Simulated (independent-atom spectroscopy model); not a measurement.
# Sm₇Pt₃: microprobe k-ratios

Material: Sm₇Pt₃, density 9.613 g/cm³ (from a DFT-relaxed cell). k-ratios are calculated against notional pure-element standards by Monte Carlo with 8000 tracks; absorption is included, secondary fluorescence is not, and H to Be give no line.

Input settings:

```yaml
task: "epma"
elements: ["Sm", "Pt"]
counts: [7, 3]
density: 9.613   # g/cm^3
beam_energy: 25.0   # keV
take_off_angle: 40   # deg
```

Beam 25 keV at normal incidence, take-off angle 40°.

```csv
line,mass share (%),k-ratio,k / mass fraction,escaping fraction,mean depth (nm)
Sm Lα,64.3,0.625,0.97,0.84,380
Pt Mα,35.7,0.209,0.58,0.34,440
```

Run: 1.2 s of CPU time on 1 thread of Intel(R) Xeon(R) Processor @ 2.60GHz (shared host), peak memory 0.87 GiB. The time includes the standards where they had not yet been cached.
